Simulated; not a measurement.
Starting cell, PbS (rock salt):

```xyz
4
Lattice="0.0000 6.0092 6.0092 3.0046 0.0000 3.0046 3.0046 3.0046 0.0000" Properties=species:S:1:pos:R:3 pbc="T T T"
Pb     0.0000     0.0000     0.0000
Pb     3.0046     3.0046     6.0092
S      3.0046     3.0046     3.0046
S      3.0046     6.0092     6.0092
```

A phonon eigenvector at L = (0.5, 0.0, 0.0) is frozen into this cell: atom i moves by Q times the vector below, so Q is the largest atomic displacement, in Å. The cell is held. (q is in reciprocal vectors of the primitive cell; the cell shown is doubled to hold the pattern.)

```
atom       x       y       z
----  ------  ------  ------
Pb1    0.577  -0.577  -0.577
Pb2   -0.577   0.577   0.577
```

Atoms not listed stay in place.

The numbers are results of PBE (plane waves to 420 eV, PAW, scalar-relativistic), not measurements. k mesh 5×10×10 (Γ-centred), Fermi-Dirac smearing 0.05 eV. The energy includes the smearing's −TS. PbS was relaxed with its symmetry unable to fall. Spin-orbit coupling is left out, though Pb is heavy. The relaxation of PbS began in P3_121 and ended in this group. ΔE is measured from the undisplaced structure.

The scan covers Q from -0.180 to 0.180 Å in 13 points.

Problem. Which space group does the distorted structure have?

Solution. R-3m (No. 166), lowered from Fm-3m.

Problem. What is the energy change at Q = 0.180 Å?

Solution. 259.1 meV/cell.

Problem. What harmonic wavenumber does the curvature at Q = 0 give?

Solution. 103 cm⁻¹.

(A displaced cell: forces are minus the slopes of the energy, force constants its curvatures, and phonons follow from these.)
